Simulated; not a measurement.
Formation energies at 0 K from PBE (plane waves, PAW), against the elements in the same set-up, with no fitted corrections:

| phase | ΔH_f (eV/atom) |
|---|---|
| LiAu, CsCl type | -0.544 |
| Li3Au, Fm-3m (Li on 8c, Li on 4b, Au on 4a) | -0.408 |
| LiAu3, Cu3Au type | -0.368 |

Is LiAu3, Cu3Au type stable against these phases and the elements?

The lowest competing mixture is 0.50 LiAu + 0.50 Au (fractions of atoms) at -0.272 eV/atom, so it lies 96 meV/atom below it and is stable within this set. The full set behind this holds at least three quarters of the ordered compounds of these elements in the selection from the Crystallography Open Database that was checked; others could change the result.

Standing as an ambient phase not checked: LiAu3, Cu3Au type; LiAu, CsCl type; Li3Au, Fm-3m (Li on 8c, Li on 4b, Au on 4a). All cells were relaxed under the symmetry of their starts (and spin orders); stability against distortions was not tested throughout. Scalar-relativistic: spin–orbit coupling is off unless named, which matters more the heavier the elements.

Potentials: the later of the program's two PAW sets.

Formation energies count from the lowest solids of the elements computed at the same level, not from gases.
